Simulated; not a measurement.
Unnamed-code input:

Unnamed-code input:
```yaml
crystal:
  lattice:
    - [3.9210817546, 0.0, 0.0]
    - [-1.9605408773, 3.3957564098, 0.0]
    - [0.0, 0.0, 12.8557508294]
  atoms:
    - { symbol: Ca, position: [0.0, 0.0, 0.0] }
    - { symbol: Ca, position: [0.0, 0.0, 0.5] }
    - { symbol: Ca, position: [0.3333333333, 0.6666666667, 0.25] }
    - { symbol: Ca, position: [0.6666666667, 0.3333333333, 0.75] }
kpoints:
  mp_grid: { grid: [12, 12, 4] }
  band_path:
    path:
      - [[0.0, 0.0, 0.0], [0.5, 0.0, 0.0], [0.3333333333, 0.3333333333, 0.0], [0.0, 0.0, 0.0], [0.0, 0.0, 0.5], [0.5, 0.0, 0.5], [0.3333333333, 0.3333333333, 0.5], [0.0, 0.0, 0.5]]  # Γ-M-K-Γ-A-L-H-A
      - [[0.5, 0.0, 0.5], [0.5, 0.0, 0.0]]  # L-M
      - [[0.3333333333, 0.3333333333, 0.5], [0.3333333333, 0.3333333333, 0.0]]  # H-K
    npoints: 12
hamiltonian:
  xc: r2scan
  dispersion: d4
  pseudopotentials: { kind: paw }
scf:
  n_extra_bands: 8
  convergence: { dr2_threshold: 0.0000000001 }
  occupations: { method: gaussian, width: 0.1 }
checkpoint: { write: metal.run }
output:
  forces: true
  stress: true
  eigenvalues: true
  cutoff_correction: 700 eV
  dos:
    e_range: [-15.0, 12.0]
    de: 0.05
    nscf_kmesh: { grid: [18, 18, 5] }
    projected: { site_lists: { cell: [Ca] } }
```

Output (shortened):

```
Pseudopotentials: kind: paw
Pseudopotential: Ca, paw, valence charge 10
Functional definition: r2SCAN
Crystal: 4 atoms, lattice volume = 171.175 Å³
Basis set: ecut = 500 eV, 4349 PW (Γ), exchange–correlation on 120×120×384 points (64 copies of the dense FFT grid, shifted against one another)
Bands: 28, of which v1, the nominal top of the filled ones, is band 20 counted from 1 (19 counted from 0)
Symmetry: 24 space group operations
Space group: P63/mmc (ITA 194), of the structure as read, at distance tolerance 5.6e-5 Å
k-points: 57 of 576
PAW frozen core: Ca, regenerated for the run's functional
Initial wavefunctions: pseudopotential atomic-orbital guess
Eigensolver: davidson
Functional: x = r2scan, c = r2scan; τ floored in thin density (d = 2e-4 eV/Å³)
SCF iter   1: F=—  HF=-7286.834235 eV  |F-HF|=—  |Δ(HF+E_count)|=         —  Δρ=4.55e-3  dr2=4.05e-2  dr2_τ=4.45e-3  ethr=1.77e-3  ⟨swp⟩=8.3  Hψ=8275  notcnv=0
all-band conjugate gradients solve this SCF's bands
preconditioner: auto → Kerker (q_TF=auto, 2.141 Å⁻¹)
SCF iter   2: F=—  HF=-7286.903852 eV  |F-HF|=—  |Δ(HF+E_count)|=   6.96e-2  Δρ=2.47e-3  dr2=1.52e-2  dr2_τ=2.52e-4  ethr=1.01e-4  ⟨swp⟩=2.3  Hψ=3203  notcnv=0  defer=114
SCF iter   3: F=—  HF=-7286.902075 eV  |F-HF|=—  |Δ(HF+E_count)|=   1.78e-3  Δρ=6.59e-4  dr2=1.59e-3  dr2_τ=5.91e-5  ethr=3.79e-5  ⟨swp⟩=3.0  Hψ=2654  notcnv=0  defer=114
SCF iter   4: F=—  HF=-7286.901952 eV  |F-HF|=—  |Δ(HF+E_count)|=   1.23e-4  Δρ=1.29e-4  dr2=1.60e-5  dr2_τ=3.71e-6  ethr=3.98e-6  ⟨swp⟩=2.5  Hψ=2572  notcnv=0  defer=114
SCF iter   5: F=—  HF=-7286.901971 eV  |F-HF|=—  |Δ(HF+E_count)|=   1.92e-5  Δρ=2.03e-5  dr2=8.90e-7  dr2_τ=1.07e-7  ethr=3.99e-8  ⟨swp⟩=2.0  Hψ=2655  notcnv=0  defer=114
SCF iter   6: F=—  HF=-7286.901768 eV  |F-HF|=—  |Δ(HF+E_count)|=   2.03e-4  Δρ=4.50e-6  dr2=3.85e-8  dr2_τ=4.30e-9  ethr=2.23e-9  ⟨swp⟩=2.2  Hψ=2552  notcnv=0  defer=114
SCF iter   7: F=—  HF=-7286.901768 eV  |F-HF|=—  |Δ(HF+E_count)|=   1.23e-8  Δρ=1.02e-6  dr2=2.80e-9  dr2_τ=2.06e-10  ethr=9.62e-11  ⟨swp⟩=2.0  Hψ=1739  notcnv=0  defer=114
SCF iter   8: F=—  HF=-7286.901768 eV  |F-HF|=—  |Δ(HF+E_count)|=  3.83e-10  Δρ=2.44e-7  dr2=1.67e-10  dr2_τ=4.51e-12  ethr=7.01e-12  ⟨swp⟩=2.0  Hψ=1757  notcnv=0  defer=114
SCF iter   9: F=-7286.901768 eV  HF=-7286.901768 eV  |F-HF|=9.09e-13  |Δ(HF+E_count)|=  3.37e-11  Δρ=4.80e-8  dr2=6.92e-12  dr2_τ=5.23e-13  ethr=1.00e-12  ⟨swp⟩=9.7  Hψ=7107  notcnv=0
WARN: dispersion: an atom stands within reach of a switch of its C6 between two reference coordination numbers of its element …
SCF 1 converged in 9 iterations: F = -7286.901768 eV  dr2 = 6.92e-12
NSCF: frozen V_eff on 111 k-points
NSCF: frozen V_eff on 111 k-points
SCF converged after 9 iterations
Free energy (F): -7286.901768 eV
Harris-Foulkes:  -7286.901768 eV  (|F-HF|=9.09e-13)
Internal energy: -7286.875985 eV  (E = F + TS)
E sigma→0 (E₀):  -7286.888877 eV
Entropy (-TS):   -0.025783 eV (-6.446 meV/atom)
Estimated correction to a cutoff of 700 eV: -0.005337 eV
Fermi energy:    4.920379 eV
--- Per-component energies (eV) ---
  E_band       = -740.322205
  E_kinetic    = 1099.939167
  E_local      = -3402.673947  (includes V_loc(G=0)·N_el)
  E_nonlocal   = 252.600632
  E_hartree    = 1136.403671
  E_xc         = -539.309405
  E_vxc        = -764.689504  (∫ρ·V_xc dr)
  E_paw        = -3454.694286  (= ΣΔE_a)
  E_vpaw       = -244.612672  (= ΣTr[D̂ρ^β])
  E_aug_tail   = -0.000017  (compensation charges beyond the density's cutoff)
  E_vtau       = 46.306779  (kinetic-family band-sum trace: ∫τ·v_τ [+ j·A + Jᵃ·Aᵃ] dr)
  E_ewald      = -2378.039193
  E_disp       = -0.219946  (pairwise vdW)
  E_core_change = -0.882661  (= ΣΔE_core)
  E_smearing   = -0.025783  (= −TS)
  E_closure    = 0.000000  (closes the sum)
  Σ components = -7286.901768   (vs F -7286.901768, Δ=0.00e0)
  [band-id]    e_kinetic+e_local+e_nonlocal+2·e_hartree+e_vxc+e_vpaw+e_augmentation_tail+e_vtau = -740.322219   (vs E_band -740.322205, Δ=-1.47e-5)
--- Forces (eV/Å), atoms counted from 1 ---
  atom   1  Ca     0.00000000     0.00000000     0.00000000
  atom   2  Ca     0.00000000     0.00000000     0.00000000
  atom   3  Ca     0.00000000     0.00000000     0.00000000
  atom   4  Ca     0.00000000     0.00000000     0.00000000
  max |Σ_I F_I| component: 9.25e-18 eV/Å
--- Stress (GPa, compression-positive) ---
       -0.000569       0.000000       0.000000
        0.000000      -0.000569       0.000000
        0.000000       0.000000       0.001237
  P = ⅓ Tr σ = 0.0000 GPa (0.000 kbar)
  The stress holds the Pulay correction. Without it, at fixed plane waves, as pw.x and ABINIT print it: P = -0.0126 GPa
  The stress includes an estimate of the error left by incomplete SCF convergence (largest component 0.0000 GPa).
--- Band table (eV; the first three rows and the last of 57) ---
  k-point 0: bands = ["-38.9420", "-38.9370", "-38.9333", "-38.9283", "-19.1008", "-19.0349", "-19.0306", "-18.9883", "-18.9883", "-18.9808", "-18.9808", "-18.9769", "-18.9769", "-18.9694", "-18.9694", "-18.9634", "0.6083", "1.6718", "1.6719", "3.9171", "4.5576", "6.4968", "6.5141", "7.4458", "7.4458", "7.5069", "7.5069", "7.5332"]
  k-point 1: bands = ["-38.9415", "-38.9383", "-38.9320", "-38.9287", "-19.0957", "-19.0590", "-19.0063", "-18.9876", "-18.9876", "-18.9829", "-18.9829", "-18.9748", "-18.9748", "-18.9701", "-18.9701", "-18.9687", "0.6779", "1.2197", "2.2215", "3.4823", "4.9615", "6.0406", "6.9109", "7.4560", "7.4672", "7.4672", "7.5219", "7.5219"]
  k-point 2: bands = ["-38.9402", "-38.9402", "-38.9301", "-38.9301", "-19.0810", "-19.0810", "-18.9857", "-18.9857", "-18.9857", "-18.9857", "-18.9838", "-18.9838", "-18.9720", "-18.9720", "-18.9720", "-18.9720", "0.8842", "0.8842", "2.8409", "2.8409", "5.5218", "5.5218", "7.2381", "7.2381", "7.5150", "7.5150", "7.5150", "7.5150"]
  k-point 56: bands = ["-38.9267", "-38.9267", "-38.9231", "-38.9231", "-19.0745", "-19.0745", "-19.0691", "-19.0691", "-19.0513", "-19.0513", "-19.0476", "-19.0476", "-19.0013", "-19.0013", "-18.9997", "-18.9997", "4.7677", "4.7677", "4.8554", "4.8554", "4.8738", "4.8738", "5.6178", "5.6178", "5.9085", "5.9085", "6.1516", "6.1516"]
  band table: 28 of 28 bands, residual norms ≤ 1.0e-3 eV
```

Cost: very roughly 70 core-seconds on shared cores.

Space group P6_3/mmc (dhcp (α-La type)). The first step of the workflow began from a Materials Project structure, measured or hypothetical; the Crystallography Open Database files this formula in space group No. 194, but the cells were not matched. It is not the phase usual at ambient conditions (space group No. 225). Symmetry was held in the r²SCAN+D4 relaxation; its stability against distortions is not shown here. The pairwise dispersion correction was not fitted to metals. Axis ratios of metals converge slowly with the k-mesh, so a and c are less sure than the volume.

Potentials: the later of the program's two PAW sets.

The unnamed code is a plane-wave DFT program.
